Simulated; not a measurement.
RbIO₃ in space group R3m (No. 160; Rb on 3a, I on 3a, O on 9b) at seven volumes, plane-wave PAW r²SCAN, shape and atoms relaxed at each. One row is withheld.

```tsv
V (Å³/atom)	P (GPa)	gap on the k-mesh (eV)
17.044	?	?
17.606	1.99	2.99
18.168	0.88	3.11
18.729	0.00	3.24
19.291	-0.70	3.35
19.853	-1.26	3.44
20.415	-1.68	3.52
```

Fit the shown pressures and predict the withheld one.

Third-order Birch–Murnaghan: P = (3/2)B₀(x^(7/2) − x^(5/2))[1 + (3/4)(B′ − 4)(x − 1)] with x = (V₀/V)^(2/3). Least squares on the six rows gives V₀ = 18.728 Å³/atom, B₀ = 26.20 GPa, B′ = 6.75. At V = 17.044, x = 1.0648 and P = 3.38 GPa. The run itself gave 3.37 GPa.

Do the same for the gap.

A parabola in y = ln(V/V₀) gives E_g = 3.24 + (3.8)y + (-5)y² eV; at y = -0.0942 that is 2.84 eV. The run gave 2.85 eV.

The workflow started from a Materials Project entry (that database holds measured and hypothetical structures alike); the Crystallography Open Database copy checked does not list it. Its standing as an ambient phase is unchecked. The r²SCAN relaxation kept the symmetry of its start; whether a distortion lowers the energy is not shown. Spin–orbit coupling is left out wherever it is not named.

Potentials: the later of the program's two PAW sets.
